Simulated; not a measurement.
A starting guess for TaNO:

```
CELL_PARAMETERS angstrom
      4.91790     0.00000     0.00000
      0.00000     4.94534     0.00000
      0.00000     0.00000     5.12887
ATOMIC_POSITIONS crystal
  Ta 0.26748 0.24144 0.03301
  Ta 0.73252 0.74144 0.96699
  Ta 0.26748 0.74144 0.46699
  Ta 0.73252 0.24144 0.53301
  N  0.07135 0.37927 0.36787
  N  0.92865 0.87927 0.63213
  O  0.07135 0.87927 0.13213
  O  0.92865 0.37927 0.86787
  N  0.46012 0.49229 0.73395
  N  0.53988 0.99229 0.26605
  O  0.46012 0.99229 0.76605
  O  0.53988 0.49229 0.23395
```

Q: What pressure and largest force component does PBE (plane waves, PAW) find here?

A: 6.4 GPa and 1.32 eV/Å.

Q: Cell and atoms are relaxed under the start's symmetry. What changes?

A: The volume grows by 2.1 % and the energy changes by -37 meV/atom; space group P2_1. Structure at the end of this first relaxation, on a coarse k-mesh:
```
CELL_PARAMETERS angstrom
      4.91245     0.00000     0.04446
      0.00000     5.00583     0.00000
      0.04636     0.00000     5.17838
ATOMIC_POSITIONS crystal
  Ta 0.27834 0.25445 0.04865
  Ta 0.72166 0.75445 0.95135
  Ta 0.26026 0.74525 0.46978
  Ta 0.73974 0.24525 0.53022
  N  0.07389 0.37889 0.36574
  N  0.92611 0.87889 0.63426
  O  0.07065 0.86299 0.12590
  O  0.92935 0.36299 0.87410
  N  0.46133 0.49286 0.73681
  N  0.53867 0.99286 0.26319
  O  0.44345 0.99156 0.77010
  O  0.55655 0.49156 0.22990
```

The start of the workflow was typed in or built on a structure type; neither database checked (COD, Materials Project) lists it. COD files the formula under space group No. 12, 14, 191, so this cell is another polymorph or a model. Its standing as an ambient phase is unchecked. Symmetry was held in the PBE relaxation; its stability against distortions is not shown here. No spin polarisation was allowed. Scalar-relativistic: spin–orbit coupling is off unless named, which matters more the heavier the elements.

Potentials: the earlier of the program's two PAW sets.
